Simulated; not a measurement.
IrC:
```yaml
crystal:
  lattice:
    - [0.00000, 2.30001, 2.30001]
    - [2.30001, 0.00000, 2.30001]
    - [2.30001, 2.30001, 0.00000]
  atoms:
    - { symbol: Ir, position: [0.00000, 0.00000, 0.00000] }
    - { symbol: C, position: [0.25000, 0.25000, 0.25000] }
```

Relaxed with r²SCAN. Special points in fractions of this cell's reciprocal vectors: Γ (0.000, 0.000, 0.000); X (0.500, 0.000, 0.500); U (0.625, 0.250, 0.625); K (0.375, 0.375, 0.750); L (0.500, 0.500, 0.500); W (0.500, 0.250, 0.750).

Q: List the band energies nearest the Fermi level at these points for plane-wave PAW r²SCAN.

A: In eV from the Fermi level; four to six levels below and up to two above (degenerate sets whole), none deeper than 8.9 eV; … stands for higher levels left out; points with the same levels are listed once.

| k | below | above |
|---|---|---|
| Γ | -7.11 -7.11 -7.11 -2.68 -2.68 | 3.72 … |
| X | -4.13 -4.13 -3.15 -1.54 -0.24 | 0.79 0.79 … |
| U | -4.39 -4.01 -2.19 -0.31 | 1.75 … |
| L | -6.43 -6.43 -6.42 -1.99 -1.99 -0.92 | … |
| W | -4.78 -2.54 -2.43 -1.03 | 1.17 … |

Space group F-43m (zinc blende). The start of the workflow was typed in or built on a structure type; neither database checked (COD, Materials Project) lists it. Whether it is the stable phase at ambient conditions was not checked. Symmetry was held in the r²SCAN relaxation; its stability against distortions is not shown here. The run is not spin-polarised. Its formation energy is positive at this level, so the cell may be metastable or incomplete. Spin–orbit coupling is left out wherever it is not named.

Potentials: the earlier of the program's two PAW sets. The files were generated under PBE; for other functionals the program regenerates the frozen cores, and for LDA and PBEsol the local potential too.
